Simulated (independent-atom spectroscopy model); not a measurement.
## Electron backscattering and penetration of LiMnN₂

Material: LiMnN₂, density 3.42 g/cm³ (from a DFT-relaxed cell). Simulated by single-scattering Monte Carlo in a thick homogeneous target (6000 tracks per energy, so values carry statistical noise): Dirac partial-wave elastic cross sections of free atoms and continuous slowing down by the Joy-Luo formula, without straggling or secondary electrons. Tracks are followed down to 3 % of the beam energy or 100 eV, whichever is larger.

Beam tilt 0° from the normal.

```tsv
beam (keV)	backscatter coefficient	mean exit energy / beam energy	depth holding 99 % of tracks (nm)	median deposition depth (nm)	radius holding 90 % of exits (nm)
7	0.18	0.64	440	160	250
15	0.18	0.63	1600	570	930
30	0.19	0.62	5200	1900	3200
```

Run: 1.7 s of CPU time on 1 thread of Intel(R) Xeon(R) Processor @ 2.60GHz (shared host), peak memory 0.87 GiB.
